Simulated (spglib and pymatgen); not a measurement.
Space group Pm-3m (No. 221); a = b = c = 4.900 Å, α = β = γ = 90.00°

| atom | site | symmetry | x | y | z |
|---|---|---|---|---|---|
| Ca | 3c | 4/mm.m | 0.0000 | 0.5000 | 0.5000 |
| Bi | 1a | m-3m | 0.0000 | 0.0000 | 0.0000 |
| N | 1b | m-3m | 0.5000 | 0.5000 | 0.5000 |

Problem. How many optical modes are there at Γ, of which symmetry, and which show in IR and Raman spectra?

Solution. Point group m-3m, 5 atoms in the primitive cell, 15 modes. Γ = 4T1u + T2u. Acoustic: T1u. IR active: 3T1u. Raman active: none. Silent: T2u. (Labels as in phonopy's character tables, standard setting.)

Problem. Can this crystal be polar, piezoelectric or chiral, and how many independent tensor components has it?

Solution. Point group: m-3m
Centre of inversion: yes
Chiral (Sohncke) group: no
Spontaneous polarisation: forbidden
Dielectric tensor: 1 independent; non-zero ε11, ε22, ε33
Piezoelectric tensor: all zero
Elastic tensor: 3 independent; non-zero C11, C12, C13, C22, C23, C33, C44, C55, C66

(Cartesian frame: a along x, b in the xy plane; Voigt indices.)

The structure is the DFT-relaxed one (GGA, GGA+U or r2SCAN) of Materials Project entry mp-31149. By spglib and pymatgen, symprec 0.01 Å.
